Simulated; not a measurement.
Input file for the program:

Input:
```yaml
crystal:
  lattice:
    - [4.0257873161, 0.0, 0.0]
    - [-2.0128936581, 3.5216505919, 0.0]
    - [0.0, 0.0, 41.0]
  periodic: [true, true, false]
  atoms:
    - { symbol: Ge, position: [0.6666666667, 0.3333333333, 0.450673913] }
    - { symbol: Ge, position: [0.0, 0.0, 0.4698736038] }
    - { symbol: Ge, position: [0.0, 0.0, 0.5301263962] }
    - { symbol: Ge, position: [0.3333333333, 0.6666666667, 0.549326087] }
    - { symbol: H, position: [0.6666666667, 0.3333333333, 0.4126829219] }
    - { symbol: H, position: [0.3333333333, 0.6666666667, 0.5873170781] }
kpoints:
  mp_grid: { grid: [12, 12, 1] }
basis: { xc_grid: 2 }
hamiltonian:
  xc: pbe
  pseudopotentials: { kind: paw }
scf:
  occupations: { method: gaussian, width: 0.005 }
relax:
  f_tol: 0.005
  max_steps: 150
output:
  eigenvalues: true
  stress: true
  write_potential: true
  volumetric_format: []
```

Output (shortened):

```
WARN output.stress: scf.convergence.dr2_threshold = 2.5e-8 eV (the default of a walk held to its f_tol) is looser than the 6e-10 eV advised for a printed …
Pseudopotential: Ge, paw, valence charge 14
Pseudopotential: H, paw, valence charge 1
Functional definition: PBE
Crystal: 6 atoms, lattice volume = 581.274 Å³
Basis set: ecut = 420 eV, 11365 PW (Γ), exchange–correlation on 54×60×576 points (8 copies of the dense FFT grid, shifted against one another)
Bands: 35, of which v1, the nominal top of the filled ones, is band 29 counted from 1 (28 counted from 0)
Symmetry: 4 space group operations
Space group: C2/m (ITA 12), of the structure as read, at distance tolerance 8.3e-5 Å
k-points: 43 of 144
SCF iter   1: F=—  HF=-17211.201280 eV  |F-HF|=—  |Δ(HF+E_count)|=         —  Δρ=8.25e-4  dr2=7.16e-3  ethr=1.77e-3  ⟨swp⟩=11.8  Hψ=8049  notcnv=0
preconditioner: auto → Resta (q_TF=auto, 1.858 Å⁻¹)
SCF iter   2: F=—  HF=-17211.198396 eV  |F-HF|=—  |Δ(HF+E_count)|=   2.88e-3  Δρ=4.04e-4  dr2=1.29e-3  ethr=1.23e-5  ⟨swp⟩=4.0  Hψ=3926  notcnv=0  defer=69
SCF iter   3: F=—  HF=-17211.198797 eV  |F-HF|=—  |Δ(HF+E_count)|=   4.01e-4  Δρ=1.47e-4  dr2=2.04e-4  ethr=2.23e-6  ⟨swp⟩=3.2  Hψ=3065  notcnv=0  defer=69
SCF iter   4: F=—  HF=-17211.198935 eV  |F-HF|=—  |Δ(HF+E_count)|=   1.38e-4  Δρ=5.71e-5  dr2=4.93e-5  ethr=3.51e-7  ⟨swp⟩=3.2  Hψ=3279  notcnv=0  defer=69
SCF iter   5: F=—  HF=-17211.198949 eV  |F-HF|=—  |Δ(HF+E_count)|=   1.44e-5  Δρ=3.18e-5  dr2=3.60e-5  ethr=8.50e-8  ⟨swp⟩=3.8  Hψ=3249  notcnv=0  defer=69
SCF iter   6: F=—  HF=-17211.198946 eV  |F-HF|=—  |Δ(HF+E_count)|=   3.55e-6  Δρ=1.29e-5  dr2=4.55e-6  ethr=6.20e-8  ⟨swp⟩=2.0  Hψ=1653  notcnv=0  defer=69
iter 7 did not close the SCF: its close was put off until two iterations running show no level that it waits for move by more than its bar …
SCF iter   7: F=-17211.198945 eV  HF=-17211.198946 eV  |F-HF|=1.35e-7  |Δ(HF+E_count)|=   6.78e-8  Δρ=3.39e-6  dr2=2.79e-7  ethr=1.08e-9  ⟨swp⟩=21.1  Hψ=15129  notcnv=0
iter 8 did not close the SCF: its close was put off until two iterations running show no level that it waits for move by more than its bar …
SCF iter   8: F=-17211.198946 eV  HF=-17211.198946 eV  |F-HF|=1.17e-9  |Δ(HF+E_count)|=   5.38e-8  Δρ=7.18e-7  dr2=4.74e-9  ethr=4.80e-10  ⟨swp⟩=10.8  Hψ=11474  notcnv=0
SCF iter   9: F=-17211.198946 eV  HF=-17211.198946 eV  |F-HF|=8.00e-10  |Δ(HF+E_count)|=   1.21e-9  Δρ=1.30e-7  dr2=9.76e-11  ethr=8.18e-12  ⟨swp⟩=7.2  Hψ=9044  notcnv=0
SCF 1 converged in 9 iterations: F = -17211.198946 eV  dr2 = 9.76e-11
relax step   1: F+E_penalty+E_count = -17211.19894561 eV  Δ(F+E_penalty+E_count) = +0.000e0 eV  max|allowed force component| = 6.965e-2 eV/Å  Δτ_max = 0.0000 Å  (9 SCF iters, dr2 threshold 6.25e-7 eV, accepted)
Crystal: 6 atoms, lattice volume = 581.274 Å³
iter 1 solved again at ethr=1.54e-6 eV; its pass at ethr=3.10e-3 eV (dr2=8.91e-4 eV) is discarded
SCF iter   1: F=—  HF=-17211.199789 eV  |F-HF|=—  |Δ(HF+E_count)|=         —  Δρ=5.37e-4  dr2=9.17e-4  ethr=1.54e-6  ⟨swp⟩=3.0  Hψ=4946  notcnv=0  defer=70
preconditioner: auto → Resta (q_TF=auto, 1.858 Å⁻¹)
SCF iter   2: F=—  HF=-17211.199643 eV  |F-HF|=—  |Δ(HF+E_count)|=   1.46e-4  Δρ=2.40e-4  dr2=1.77e-4  ethr=1.54e-6  ⟨swp⟩=2.3  Hψ=1924  notcnv=0  defer=70
SCF iter   3: F=—  HF=-17211.199681 eV  |F-HF|=—  |Δ(HF+E_count)|=   3.78e-5  Δρ=9.52e-5  dr2=2.11e-4  ethr=3.06e-7  ⟨swp⟩=3.2  Hψ=2454  notcnv=0  defer=70
SCF iter   4: F=—  HF=-17211.199640 eV  |F-HF|=—  |Δ(HF+E_count)|=   4.07e-5  Δρ=1.58e-5  dr2=1.53e-6  ethr=3.06e-7  ⟨swp⟩=2.9  Hψ=1939  notcnv=0  defer=70
SCF iter   5: F=-17211.199640 eV  HF=-17211.199640 eV  |F-HF|=5.68e-8  |Δ(HF+E_count)|=   1.42e-7  Δρ=3.46e-6  dr2=7.57e-8  ethr=5.23e-10  ⟨swp⟩=21.9  Hψ=14799  notcnv=0
SCF 2 converged in 5 iterations: F = -17211.199640 eV  dr2 = 7.57e-8
relax step   2: F+E_penalty+E_count = -17211.19963976 eV  Δ(F+E_penalty+E_count) = -6.941e-4 eV  max|allowed force component| = 2.566e-2 eV/Å  Δτ_max = 0.0130 Å  (5 SCF iters, dr2 threshold 3.03e-7 eV, accepted)
Crystal: 6 atoms, lattice volume = 581.274 Å³
SCF iter   1: F=—  HF=-17211.199784 eV  |F-HF|=—  |Δ(HF+E_count)|=         —  Δρ=2.09e-4  dr2=1.46e-4  ethr=2.29e-6  ⟨swp⟩=3.9  Hψ=3052  notcnv=0  defer=71
preconditioner: auto → Resta (q_TF=auto, 1.858 Å⁻¹)
SCF iter   2: F=—  HF=-17211.199760 eV  |F-HF|=—  |Δ(HF+E_count)|=   2.34e-5  Δρ=9.12e-5  dr2=3.03e-5  ethr=2.52e-7  ⟨swp⟩=2.0  Hψ=2143  notcnv=0  defer=71
SCF iter   3: F=—  HF=-17211.199784 eV  |F-HF|=—  |Δ(HF+E_count)|=   2.33e-5  Δρ=4.52e-5  dr2=3.94e-5  ethr=5.23e-8  ⟨swp⟩=3.8  Hψ=2889  notcnv=0  defer=71
SCF iter   4: F=—  HF=-17211.199776 eV  |F-HF|=—  |Δ(HF+E_count)|=   7.42e-6  Δρ=6.30e-6  dr2=2.02e-7  ethr=5.23e-8  ⟨swp⟩=2.0  Hψ=1696  notcnv=0  defer=71
SCF iter   5: F=-17211.199776 eV  HF=-17211.199776 eV  |F-HF|=1.04e-8  |Δ(HF+E_count)|=   3.70e-9  Δρ=1.69e-6  dr2=1.86e-8  ethr=7.09e-11  ⟨swp⟩=19.3  Hψ=14308  notcnv=0
SCF 3 converged in 5 iterations: F = -17211.199776 eV  dr2 = 1.86e-8
relax step   3: F+E_penalty+E_count = -17211.19977621 eV  Δ(F+E_penalty+E_count) = -1.365e-4 eV  max|allowed force component| = 1.909e-3 eV/Å  Δτ_max = 0.0049 Å  (5 SCF iters, accepted)
WARN: The output density's exchange-correlation potential varies sharply where the density is thin …
the relaxation is at rest under the 4 symmetry operations that the run kept from its start: a minimum is not shown …
SCF converged after 5 iterations
Stability not checked: this state was not tested for a lower state beside it, because too few of the mixer's solves of this state at the end of the SCF gave a …
Free energy (F): -17211.199776 eV
Harris-Foulkes:  -17211.199776 eV  (|F-HF|=1.04e-8)
Internal energy: -17211.199776 eV  (E = F + TS)
E sigma→0 (E₀):  -17211.199776 eV
Fermi energy:    -4.250053 eV
--- Per-component energies (eV) ---
  E_band       = -1329.373797
  E_kinetic    = 470.381434
  E_local      = -185040.793132  (includes V_loc(G=0)·N_el)
  E_nonlocal   = 1678.609032
  E_hartree    = 91549.032891
  E_xc         = -318.532026
  E_vxc        = -279.324727  (∫ρ·V_xc dr)
  E_paw        = -8082.317773  (= ΣΔE_a)
  E_vpaw       = -1256.321014  (= ΣTr[D̂ρ^β])
  E_aug_tail   = -0.001268  (compensation charges beyond the density's cutoff)
  E_ewald      = 82532.421066
  E_smearing   =  0.000000  (= −TS)
  E_closure    =  0.000000  (closes the sum)
  Σ components = -17211.199776   (vs F -17211.199776, Δ=0.00e0)
  [band-id]    e_kinetic+e_local+e_nonlocal+2·e_hartree+e_vxc+e_vpaw+e_augmentation_tail = -1329.383892   (vs E_band -1329.373797, Δ=-1.01e-2)
--- Forces (eV/Å), atoms counted from 1 ---
  atom   1  Ge     0.00000000     0.00145143    -0.00012323
  atom   2  Ge     0.00000000    -0.00093265    -0.00190949
  atom   3  Ge     0.00000000     0.00093265     0.00190949
  atom   4  Ge     0.00000000    -0.00145143     0.00012323
  atom   5  H      0.00000000    -0.00004728     0.00064175
  atom   6  H      0.00000000     0.00004728    -0.00064175
  max |Σ_I F_I| component: 2.17e-19 eV/Å
--- 2D stress c σ (N/m, compression-positive) ---
        0.909219       0.000000       0.000000
        0.000000       0.200683       0.000000
        0.000000       0.000000       0.000000
  P = ½ c Tr σ = 0.5550 N/m
--- Band table (eV; the first three rows and the last of 43) ---
  k-point 0: bands = ["-28.9843", "-28.9801", "-28.9703", "-28.9650", "-28.9566", "-28.9113", "-28.9109", "-28.8970", "-28.8951", "-28.8455", "-28.8421", "-28.7613", "-28.7613", "-28.7381", "-28.7287", "-28.7273", "-28.7158", "-28.7120", "-28.7063", …
  k-point 1: bands = ["-28.9865", "-28.9838", "-28.9729", "-28.9664", "-28.9556", "-28.9080", "-28.9077", "-28.8922", "-28.8896", "-28.8463", "-28.8418", "-28.7652", "-28.7644", "-28.7455", "-28.7322", "-28.7279", "-28.7133", "-28.7105", "-28.7007", …
  k-point 2: bands = ["-28.9912", "-28.9905", "-28.9790", "-28.9691", "-28.9545", "-28.9009", "-28.9000", "-28.8817", "-28.8766", "-28.8485", "-28.8389", "-28.7776", "-28.7715", "-28.7507", "-28.7407", "-28.7340", "-28.7094", "-28.7060", "-28.6932", …
  k-point 42: bands = ["-29.0119", "-29.0077", "-28.9955", "-28.9497", "-28.9407", "-28.8968", "-28.8636", "-28.8601", "-28.8475", "-28.8331", "-28.8193", "-28.8166", "-28.7874", "-28.7787", "-28.7664", "-28.7471", "-28.7328", "-28.6836", "-28.6777", …
  ° read free of the cell's end (the report's vacuum.weakly_bound_levels)
--- Relaxed structure (3 steps of the walk, 3 accepted, 0 SCFs on fresh bases) ---
  F+E_penalty+E_count = -17211.19977621 eV   max|allowed force component| = 1.909e-3 eV/Å
  cell:  # Å, volume = 581.2741 Å³
    - [4.0257873161, 2.8578878903610797e-11, 0.0]
    - [-2.012893658075, 3.5216505918857104, 0.0]
    - [0.0, 0.0, 41.0]
  atoms:
    - { symbol: Ge, position: [0.6676089326162773, 0.33521786523255437, 0.4505213060831315] }
    - { symbol: Ge, position: [-1.0550244431769862e-5, -2.110048886353973e-5, 0.469896880308216] }
    - { symbol: Ge, position: [1.0550244431769862e-5, 2.110048886353973e-5, 0.5301031196917839] }
    - { symbol: Ge, position: [0.3323910673837226, 0.6647821347674453, 0.5494786939168683] }
    - { symbol: H, position: [0.6677811431128401, 0.33556228622567985, 0.41254233146921976] }
    - { symbol: H, position: [0.3322188568871599, 0.6644377137743199, 0.5874576685307802] }
```

Cost: 216 CPU seconds on shared cores, so only a rough figure.

This run is a variant of the relaxed cell: strain -1 % along x, +0 % along y, atoms relaxed.

The layer was typed in or built on a layer type; whether it exists free-standing was not checked. The strained cell keeps its size and symmetry.

Potentials: the later of the program's two PAW sets.

The program is a plane-wave DFT code.
